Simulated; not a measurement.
The runs began from a structure in Materials Project; this end point is another cell, not compared with measured phases.

The end point of a relaxation of Ti₂AlC. Space group P3m1 (No. 156). Computed with PBEsol (plane waves to 420 eV, PAW, scalar-relativistic).

```xyz
8
Lattice="3.0161 0.0000 0.0000 -1.5081 2.6120 0.0000 0.0000 0.0000 13.8662" Properties=species:S:1:pos:R:3 pbc="T T T"
Al     0.0000     1.7414     1.1467
Ti     1.5081     0.8707    12.7726
Ti     1.5081     0.8707     8.0647
Ti     0.0000     1.7414     5.7319
Ti     0.0000     1.7414    10.4247
Al     1.5081     0.8707     3.4565
C      0.0000     0.0000     0.0744
C      0.0000     0.0000     6.8601
```

```json
{
 "volume_per_atom": "13.66 Å³",
 "band_gap": "no gap (metallic)",
 "Density of states at the Fermi level": "about 0.77 states/eV/atom (0.05 eV Fermi–Dirac broadening, 18×18×4 k-mesh)",
 "shortest_distances": "Al–C 2.05 Å; C–Ti 2.07 Å; Al–Ti 2.84 Å; Al–Al 2.89 Å",
 "k-mesh": "18×18×4"
}
```

Band energies at high-symmetry points (eV from the Fermi level; labels of this space group; no spin-orbit coupling), from −5 eV up to 1.6 eV:

```csv
point,energies
Γ,-3.96 -2.90 -2.25 -2.25 -1.73 -1.73 -0.54 -0.06 0.74 0.77 0.77 1.04 1.04
M,-4.99 -4.27 -3.58 -2.99 -2.89 -2.39 -2.36 -2.00 -1.57 -1.14 -0.63 -0.54 -0.07 0.71 0.76 1.39 1.60
K,-4.96 -3.98 -3.87 -3.40 -2.82 -2.16 -2.12 -1.58 -1.10 -1.09 -0.71 -0.60 -0.16 -0.06 0.04 1.16 1.34
A,-4.31 -2.74 -2.25 -2.25 -1.73 -1.73 -0.57 0.03 0.63 0.77 0.77 1.04 1.04
L,-4.99 -4.26 -3.59 -3.00 -2.89 -2.39 -2.36 -2.01 -1.52 -1.13 -0.62 -0.57 -0.16 0.71 0.83 1.39
H,-4.96 -3.98 -3.87 -3.40 -2.82 -2.16 -2.12 -1.60 -1.10 -0.93 -0.86 -0.53 -0.29 -0.06 0.11 1.12 1.37
```

The run was not spin-polarised, so magnetic order was not tried.

The run could not lose the symmetry of its start.

It is a hypothetical cell, reached by swapping one Al atom with one Ti atom in a P6₃/mmc (No. 194) cell (AFLOW prototype ABC2_hP8_194_d_a_f (as in AlCr2C)), against which it lies +0.38 eV/atom.
